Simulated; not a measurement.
K₂MgF₄:
Space group I4/mmm (No. 139); a = b = 3.959 Å, c = 13.129 Å, α = β = γ = 90.00°

```csv
atom,site,symmetry,x,y,z
K,4e,4mm,0.0000,0.0000,0.3524
Mg,2a,4/mmm,0.0000,0.0000,0.0000
F,4c,mmm.,0.0000,0.5000,0.0000
F,4e,4mm,0.0000,0.0000,0.1522
```
(The calculation used a cell of 7 atoms; values per cell refer to that cell.)

Relaxed at zero pressure with r²SCAN (plane waves, PAW).

The volume is raised by 6 % and shape and atoms relax at that volume. What pressure results, and how do the axes share the change?

-2.6 GPa; a 1.8 %, b 1.8 %, c 2.3 %; the energy rises by 8 meV/atom.

The gap sampled on the k-mesh is 7.50 eV before. And after?

7.14 eV.

Give the new structure.


Space group I4/mmm (No. 139); a = 4.0300 Å, b = 4.0300 Å, c = 13.4307 Å, α = 90.00°, β = 90.00°, γ = 90.00°

| atom | site | symmetry | x | y | z |
|---|---|---|---|---|---|
| K | 4e | 4mm | 0.0000 | 0.0000 | 0.3540 |
| Mg | 2a | 4/mmm | 0.0000 | 0.0000 | 0.0000 |
| F | 4c | mmm. | 0.0000 | 0.5000 | 0.0000 |
| F | 4e | 4mm | 0.0000 | 0.0000 | 0.1495 |

The phase is kept; no other phase was compared at this pressure.

The workflow started from a Materials Project entry (that database holds measured and hypothetical structures alike); the Crystallography Open Database copy checked does not list it. Its standing as an ambient phase is unchecked. The cell was relaxed with r²SCAN under the symmetry of its start; whether a distortion lowers the energy is not shown.

Potentials: the later of the program's two PAW sets.
